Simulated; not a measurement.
Strain and the gap of KTlO2 (R-3m)

A 4-atom cell of KTlO2 (R-3m) from a materials database, relaxed with r2SCAN. The symmetry is R-3m (No. 166, trigonal); a = 3.449 Å, c = 18.301 Å in the conventional setting, 15.71 Å³ an atom. K is surrounded by 6 O at 2.72 Å; Tl is surrounded by 6 O at 2.32 Å; O is surrounded by 3 Tl at 2.32 Å and 3 K at 2.72 Å.

The axes x, y and z are those of this cell:
```xyz
4
Lattice="1.7244 0.9956 6.1002 -1.7244 0.9956 6.1002 0.0000 -1.9912 6.1002" Properties=species:S:1:pos:R:3 pbc="T T T"
K     0.0000    0.0000    9.1504
Tl    0.0000    0.0000    0.0000
O     0.0000    0.0000   13.3956
O     0.0000    0.0000    4.9051
```

Unstrained: HSE06 gives an indirect gap of 2.082 eV, from T to Γ; the least direct gap is 2.200 eV at Γ. Meshes: HSE06 6×6×6. Strains are changes of length per length, and xy shears are angles. After each strain the atoms were relaxed again with r2SCAN in this cell and within any symmetry left, so distortions that break it or need a larger cell weren't tested; points keep the names that they have in the unstrained zone. No spin polarisation and no zero-point or thermal motion.

Changes of the least gap in eV (an overlap counts as a negative gap):

| strain | volume change (%) | space group | HSE06 |
| --- | --- | --- | --- |
| epitaxial +5.17 % in the xy plane, free normal strain -3.77 % | +6.4 | R-3m | -0.492 |
| xy shear, engineering strain (angle) +3.98 % | 0.0 | P-1 | -0.058 |
| isotropic -2.97 % on every length | -8.6 | R-3m | +0.382 |
| uniaxial -4.98 % along z | -5.0 | R-3m | +0.136 |

Epitaxial +5.17 % in the xy plane, free normal strain -3.77 %. HSE06: the gap goes from 2.082 to 1.590 eV (-0.492 eV); the edges move from T → Γ to L → Γ.

Xy shear, engineering strain (angle) +3.98 %. HSE06: the gap goes from 2.082 to 2.024 eV (-0.058 eV).

Isotropic -2.97 % on every length. HSE06: the gap goes from 2.082 to 2.464 eV (+0.382 eV). For HSE06, dE_g/d ln V = -4.2 eV over this step.

Uniaxial -4.98 % along z, other directions held. HSE06: the gap goes from 2.082 to 2.218 eV (+0.136 eV); the edges move from T → Γ to L → Γ.

Spin-orbit coupling is left out; in compounds of Pb, Bi, Tl or Hg it can lower a gap by up to about 1 eV, split its edges or invert the bands.

Time and hardware: 5 timed runs behind this (HSE06 single point; inputs of 4 atoms) took 84 s to 2.3 min of wall time each (median 91 s), on 4 threads of Arm Neoverse V1. Launch command: `dft run input.yaml --threads 4 --pin off --max-ram 4608MiB --backend cpu --events-out ev --progress --plain --runs-dir out`. The hosts were shared with other jobs. The program was a development build.
